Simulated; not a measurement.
The relaxed structure here is a generated cell of NiO: the first start was made by placing the elements on the sites of a structure type, and the end was not matched to a known phase here, so it may be hypothetical. Known forms of NiO include space group No. 225.

A relaxed structure of NiO. Computed with r2SCAN (plane waves to 500 eV, PAW, scalar-relativistic).

```cif
data_Ni2O2
_chemical_formula_sum 'Ni2 O2'
_space_group_name_H-M_alt 'P 1'
_space_group_IT_number 1
_cell_length_a 3.77827
_cell_length_b 3.77827
_cell_length_c 2.93782
_cell_angle_alpha 90.000
_cell_angle_beta 90.000
_cell_angle_gamma 90.000
loop_
_space_group_symop_operation_xyz
  'x, y, z'
loop_
_atom_site_label
_atom_site_type_symbol
_atom_site_fract_x
_atom_site_fract_y
_atom_site_fract_z
_atom_site_occupancy
Ni1 Ni 0.50000 0.00000 0.10727 1
Ni2 Ni 0.00000 0.50000 0.89273 1
O1 O 0.00000 0.00000 0.00000 1
O2 O 0.50000 0.50000 0.00000 1
```

Find the space group and the Wyckoff positions (tolerance 0.01 Å).

Space group P4/nmm, origin choice 1 (No. 129); a = b = 3.778 Å, c = 2.938 Å, α = β = γ = 90.00°

| atom | site | symmetry | x | y | z |
|---|---|---|---|---|---|
| Ni | 2c | 4mm | 0.5000 | 0.0000 | 0.1073 |
| O | 2a | -4m2 | 0.0000 | 0.0000 | 0.0000 |

Give the shortest distances between elements (the closest pairs, up to four, under 3.6 Å).

Ni–O 1.92 Å; O–O 2.67 Å; Ni–Ni 2.74 Å.

```yaml
volume_per_atom: 10.48 Å³
band_gap: no gap (metallic)
Density of states at the Fermi level: about 0.60 states/eV/atom (0.05 eV Fermi–Dirac broadening, 12×12×16 k-mesh)
magnetic_moment: net 0.48 μB/atom, ferromagnetic
```

Spin state reached: ferromagnetic (net 0.48 μB/atom), from parallel starting moments; other spin orders were not run from this start. r2SCAN tends to overstate moments in metals. Real NiO is an antiferromagnetic insulator. No Hubbard U is applied. A magnetic insulating state can be missed without it.

The run could not lose the symmetry of its start, so the end can be a saddle point.
